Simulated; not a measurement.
**All-electron runs on Ni**

Structure: Ni in a typed cell, space group Fm-3m, 1 atom, 9.90 Å³ an atom.

Lattice in Å, fractional positions:
```yaml
crystal:
  lattice:
    - [0.00000, 1.70447, 1.70447]
    - [1.70447, 0.00000, 1.70447]
    - [1.70447, 1.70447, 0.00000]
  atoms:
    - { symbol: Ni, position: [0.00000, 0.00000, 0.00000] }
```

Calculated by all-electron full-potential LAPW: PBE, scalar-relativistic, point nuclei, basis target 0.25 meV an atom. Sampling: 20×20×20 Γ-centred k-points, Fermi–Dirac smearing of 0.0612 eV. Collinear spin, started from 0.8 μB on the atoms as listed. A lower state of the open shells, or another order of moments, may exist. Atoms are numbered as listed.

All forces vanish by symmetry or stay under 0.004 eV/Å.

Pressure 23.94 GPa; stress xx yy zz yz xz xy (GPa, compression positive): 23.94 23.94 23.94 0.00 0.00 0.00.

Absolute spin moment 0.70 μB a cell, net 0.62; in the spheres Ni1 0.64.

(1) Against the first run, what changes with Dirac core shells (Ni 2p) and a basis target of 0.025 meV?

Answers

(1) The pressure stays at 23.94 GPa. Absolute spin moment 0.70 μB a cell, net 0.62; in the spheres Ni1 0.64.

Of two timed runs behind this (PBE single point), the shorter took 46 s of wall time and the longer 98 s, on one thread (processor not recorded). Launch command: `dft run in.yaml --backend cpu --pin off --plain --threads 1 --events-out e.ndjson --runs-dir o`. The hosts were shared, so the times are rough. The program was a development build.
